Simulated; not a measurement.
Simulated powder pattern, Fe Kα, λ = 1.93735 Å (kinematic, ideal powder, no thermal factors, no anomalous dispersion; the 30 strongest lines at most, above 1 %, up to 2θ = 90°):

```json
[
 {"2θ (°)": "27.88", "I/Imax (%)": "1.9"},
 {"2θ (°)": "43.84", "I/Imax (%)": "48"},
 {"2θ (°)": "44.67", "I/Imax (%)": "100"},
 {"2θ (°)": "56.73", "I/Imax (%)": "56"},
 {"2θ (°)": "57.61", "I/Imax (%)": "23"},
 {"2θ (°)": "60.72", "I/Imax (%)": "27"},
 {"2θ (°)": "68.72", "I/Imax (%)": "1.3"},
 {"2θ (°)": "71.55", "I/Imax (%)": "18"},
 {"2θ (°)": "72.00", "I/Imax (%)": "13"},
 {"2θ (°)": "88.26", "I/Imax (%)": "14"},
 {"2θ (°)": "88.57", "I/Imax (%)": "3.9"},
 {"2θ (°)": "89.93", "I/Imax (%)": "7.6"}
]
```

The pattern belongs to a structure relaxed with PBE+D3(BJ) in a plane-wave PAW code.

The compound is Ga.

Q: Give the crystal system and the lattice parameters.

A: orthorhombic, Cmcm; a = 2.741 Å, b = 8.042 Å, c = 3.296 Å.

The workflow started from an entry of the Crystallography Open Database (COD, 248 K), which files this formula under 4 space groups. It is not the phase usual at ambient conditions (space group No. 64). The cell keeps a stress of up to 0.3 GPa. The PBE+D3(BJ) relaxation kept the symmetry of its start; its stability against distortions is not shown here. The pairwise dispersion correction was not fitted to metals. Axis ratios of metals converge slowly with the k-mesh, so a and c are less sure than the volume.

Potentials: the later of the program's two PAW sets.
